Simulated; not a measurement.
Theory: DFT PBE, scalar-relativistic, plane waves, PAW. Settings: cutoff 420 eV, Γ-centred meshes spaced at most about 0.3 Å⁻¹, and about 0.25 Å⁻¹ or finer for metals (2π included), Gaussian smearing. No spin polarisation in the final relaxations.

Each of these unrelaxed guesses is relaxed in cell and atoms within its symmetry. A guess keeps its type if space group and coordination stay and the shape of the cell changes little (axis ratios within about 15 %, angles within 6°); the volume may change.

1. CaO

```
Ca O
1.0
     0.00000    3.19602    3.19602
     3.19602    0.00000    3.19602
     3.19602    3.19602    0.00000
Ca O
2 2
Direct
  0.50000 0.50000 0.50000
  0.75000 0.75000 0.75000
  0.00000 0.00000 0.00000
  0.25000 0.25000 0.25000
```

2. Al2HCl

```
Al H Cl
1.0
     2.91820    0.00000    0.00000
     0.00000    4.52321    0.00000
     0.00000    0.00000    5.05447
Al H Cl
4 2 2
Direct
  0.00000 0.75000 0.75000
  0.50000 0.75000 0.25000
  0.00000 0.25000 0.75000
  0.50000 0.25000 0.25000
  0.50000 0.50000 0.91667
  0.00000 0.00000 0.08333
  0.00000 0.50000 0.41667
  0.50000 0.00000 0.58333
```

3. MgH2Rh2

```
Mg H Rh
1.0
     3.51318    0.00000    0.00000
     0.00000    3.51318    0.00000
     0.00000    0.00000    4.33041
Mg H Rh
1 2 2
Direct
  0.00000 0.00000 0.50000
  0.00000 0.50000 0.00000
  0.50000 0.00000 0.00000
  0.00000 0.00000 0.00000
  0.50000 0.50000 0.00000
```

Problem. Which guesses survive the relaxation?

Solution. Guesses 1 and 3 keep their type.

```
guess  kept  start group  end group  V start (Å³/atom)  V end  b/a and c/a, end over start  nearest neighbours start  nearest neighbours end
    1   yes        Fd-3m      Fd-3m               16.3   13.0                   1.00, 1.00                 Ca 8, O 8               Ca 8, O 8
    2    no         Pmmn       Pmmn                8.3   20.2                   1.01, 1.52           Al 8, Cl 6, H 6         Al 4, Cl 2, H 6
    3   yes       P4/mmm     P4/mmm               10.7   14.0                   1.00, 1.07           H 4, Mg 2, Rh 4         H 4, Mg 2, Rh 4
```

Neighbours count within 15 % of an atom's shortest distance; end groups are read at 0.02 Å (0.05 Å in metals).

Weakly bound directions are ill-defined at this level, which has no dispersion term (Al2HCl Pmmn). A magnetic state wasn't ruled out in cells without spin, among them MgH2Rh2 P4/mmm. Cells relaxed within their symmetry can be saddle points.

Cost: 3 of the runs behind this (PBE cell relaxation; inputs of 4 to 8 atoms) took 10 to 98 s of wall time each, on one thread of various AMD EPYC, Arm Neoverse and Intel Xeon processors. Launch command of the longest: `dft run input.yaml --threads 1 --pin off --max-ram 2048MiB --backend cpu --events-out ev --progress --plain --runs-dir out`. The hosts were shared, and the program was a development build.
